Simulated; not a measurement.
ZrCl2:
```cif
data_Cl6Zr3
_chemical_formula_sum 'Zr3 Cl6'
_space_group_name_H-M_alt 'R3m :H'
_space_group_IT_number 160
_space_group_name_Hall 'R 3 -2"'
_cell_length_a 3.33456
_cell_length_b 3.33456
_cell_length_c 18.87606
_cell_angle_alpha 90.000
_cell_angle_beta 90.000
_cell_angle_gamma 120.000
loop_
_atom_site_label
_atom_site_type_symbol
_atom_site_symmetry_multiplicity
_atom_site_Wyckoff_symbol
_atom_site_fract_x
_atom_site_fract_y
_atom_site_fract_z
_atom_site_occupancy
Zr1 Zr 3 a 0.00000 0.00000 0.99993 1
Cl1 Cl 3 a 0.00000 0.00000 0.57768 1
Cl2 Cl 3 a 0.00000 0.00000 0.75550 1
```
(The calculation used a cell of 3 atoms; values per cell refer to that cell.)

Relaxed at zero pressure with the unnamed program at the LDA level (PAW).

Question: The volume is lowered by 6 % and shape and atoms relax at that volume. What pressure results, and how do the axes share the change?

Answer: 2.8 GPa; a -1.0 %, b -1.0 %, c -4.0 %; the energy rises by 9 meV/atom.

Question: Give the new structure.

Answer: 
Space group R3m, hexagonal axes (No. 160); a = b = 3.300 Å, c = 18.113 Å, α = β = 90.00°, γ = 120.00°

```tsv
atom	site	symmetry	x	y	z
Zr	3a	3m	0.0000	0.0000	0.9999
Cl	3a	3m	0.0000	0.0000	0.5739
Cl	3a	3m	0.0000	0.0000	0.7592
```

The phase is kept; no other phase was compared at this pressure.

The first step of the workflow began from a Materials Project structure, measured or hypothetical; the Crystallography Open Database files this formula in space group No. 160, but the cells were not matched. Its standing as an ambient phase is unchecked. Symmetry was held in the LDA relaxation; of distortions, only those at the zone centre were tested. The run is not spin-polarised. A crystal of weakly bound layers computed without a dispersion correction: the cell and the soft elastic constants depend strongly on that.

Potentials: the later of the program's two PAW sets.
